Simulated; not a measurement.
Problem. Bulk modulus by a P(V) fit from PBE minus that from PBEsol (% of the latter), each on its own relaxed cell (plane waves, PAW; no spin–orbit coupling, no Hubbard U), over 14 phases of the class «oxides of main-group metals» (taken broadly: Zn, Cd and Si count too, as do oxides with further anions): what sign and size do you expect?

Solution. Mean -6 %, median -9 %, mean absolute 9 %; eight in ten lie between -11 and 1 %, and 14 % are above zero. A single phase well above zero pulls the mean up from the median, so the median is the better guide.

Some cases that may be named, with their rank among the 14 from the lowest: CdO, rock salt -13 % (rank 1); Zn3GaNO3, P3m1 (Pearson symbol hP8) -11 % (rank 2); SnO, zinc blende -11 % (rank 4); Mg3SnO, anti-perovskite -4 % (rank 12); SiCO4, I-4 (Si on 2a, C on 2c, O on 8g) 3 % (rank 13).

The phases are those computed here (of each formula those with measured values and the lowest at some level), not a balanced benchmark, and neither functional is the truth. Pairs that end in unlike spin orders or unlike minima (c/a over 6 % apart, 30 % for weakly bound crystals), magnets with 4f shells, solids of gases and phases set aside for tests are left out.

Typed or built starts, not in the databases checked: Zn3GaNO3, P3m1 (Pearson symbol hP8); SnO, zinc blende; Mg3SnO, anti-perovskite; SiCO4, I-4 (Si on 2a, C on 2c, O on 8g). Not the usual ambient phase: SnO, zinc blende. Unstable at this level: SnO, zinc blende with PBEsol. All cells were relaxed under the symmetry of their starts (and spin orders); stability against distortions was not tested throughout. Scalar-relativistic: spin–orbit coupling is off unless named, which matters more the heavier the elements.

Potentials: the earlier of the program's two PAW sets. The files were generated under PBE; for other functionals the program regenerates the frozen cores, and for LDA and PBEsol the local potential too.

The program is a plane-wave DFT code.
